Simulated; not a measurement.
# Data sheet: RbTmS2 (DFT)

RbTmS$_{2}$:
```
RbTmS2
1.0
    2.02031     1.16643     7.58013
   -2.02031     1.16643     7.58013
    0.00000    -2.33285     7.58013
Tm S Rb
1 2 1
Direct
  0.50000   0.50000   0.50000
  0.22953   0.22953   0.22953
  0.77047   0.77047   0.77047
  0.00000   0.00000   0.00000
```
Starting moments (μB, in the order of the atoms Tm S S Rb): 1.8 0.1 0.1 0.0.

Space group R-3m (No. 166); conventional cell a = 4.0406 Å, b = 4.0406 Å, c = 22.7404 Å, α = 90.00°, β = 90.00°, γ = 120.00°.

Method: r²SCAN (plane waves, PAW). The cell and atoms are relaxed at this level. Other levels are named where they apply.

### Cell and energy

| Property | Result |
|---|---|
| Volume per atom | 26.79 Å³ |
| Density | 4.93 g/cm³ |

### Electronic structure

| Property | Value |
|---|---|
| Band gap | 0.13 eV (indirect) |
| Valence-band maximum | at Γ |
| Conduction-band minimum | off the standard path, at k = (0.104, 0.438, -0.250) |
| Smallest direct gap on the standard path | 0.29 eV |
| Weight of the conduction-edge state by species (Voronoi cells) | Tm 97 %, S 3 % |
| Hole effective mass, band 1 of 2 at the edge | 0.89 along x, 3.2 along z (mₑ) |
| Hole effective mass, band 2 of 2 at the edge | 0.28 along x, 3.2 along z (mₑ) |
| Weight of the valence-edge state by species (Voronoi cells) | S 76 %, Tm 23 % |

### Magnetism

| Quantity | Value |
|---|---|
| Magnetic order | ferromagnetic |
| Net moment | 0.50 μB per atom |

The measured cell (COD 4030788; 293 K, pressure taken as ambient) has 26.64 Å³ per atom; the computed volume differs by 0.6 %, which includes thermal expansion and zero-point motion.

The workflow started from an entry of the Crystallography Open Database (COD, 293 K). Whether it is the stable phase at ambient conditions was not checked. The cell was relaxed with r²SCAN under the symmetry of its start; its stability against distortions is not shown here. Magnetic state: ferromagnetic, the only order run, not a proven ground state. The cell computed holds one magnetic atom, so no antiferromagnetic order was within reach. Caveat: open 4f shells can settle in a state that is not the lowest. Other orbital occupations within this spin state were not tried. No Hubbard U is applied. Scalar-relativistic: spin–orbit coupling is off unless named, which matters more the heavier the elements.

Potentials: the later of the program's two PAW sets.
